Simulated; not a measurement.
## Sb₂Se₃ — coordination and ¹²³Sb quadrupole coupling

Cell: a computed structure from the Materials Project (it need not be an observed phase), atoms as given.

Space group Pnma (No. 62); a = 12.3621, b = 4.0016, c = 11.7136 Å.

| site | Wyckoff | site symmetry | x | y | z |
| --- | --- | --- | --- | --- | --- |
| Sb1 | 4c | .m. | 0.1403 | 0.7500 | 0.0381 |
| Sb5 | 4c | .m. | 0.0338 | 0.2500 | 0.3296 |
| Se9 | 4c | .m. | 0.9483 | 0.7500 | 0.1275 |
| Se13 | 4c | .m. | 0.2053 | 0.2500 | 0.1921 |
| Se17 | 4c | .m. | 0.6273 | 0.7500 | 0.0541 |

One atom of each set is listed.

Computed with an electronic-structure code: DFT, PBE, plane waves and PAW, scalar-relativistic, 420 eV cutoff, Γ-centred 3×7×3 k-points, Fermi–Dirac smearing 0.02 eV.

Q(¹²³Sb) = -692.0 mb.

Question: Order the Sb environments from the weakest to the strongest quadrupole coupling.
A. Sb1: 3 Se at 2.59–2.81 Å; also 2 Se at 2.99 Å
B. Sb5: 3 Se at 2.66–2.68 Å; also 3 Se at 3.27–3.30 Å

Answer: B (236 MHz, η = 0.31), A (274 MHz, η = 0.04).

At Sb5 V_zz stands upright on the plane through its three neighbours (within 12°). Like point charges on the first shell alone (each adding as 1/d³) would give the same order.

The largest force is 0.3 eV/Å, so the atoms aren't at the calculated equilibrium and relaxing them would move these values. Without spin–orbit coupling (the program notes it for Sb) the gradients can shift by some per cent, and by up to a factor of two, as the program warns. With these PAW files V_zz is typically within 2 to 3 % of all-electron values, but misses above 10 % occur on Sb.

Cost: the run behind this (20 atoms in its input) took 97 s on 2 threads of Arm Neoverse V2, with a peak memory of 2.1 GiB. The command was `dft run input.yaml --threads 2 --pin off --max-ram 5120MiB --backend cpu --events-out ev --progress --plain --runs-dir out`. The host was shared, so the time is rough. The program was a development build.
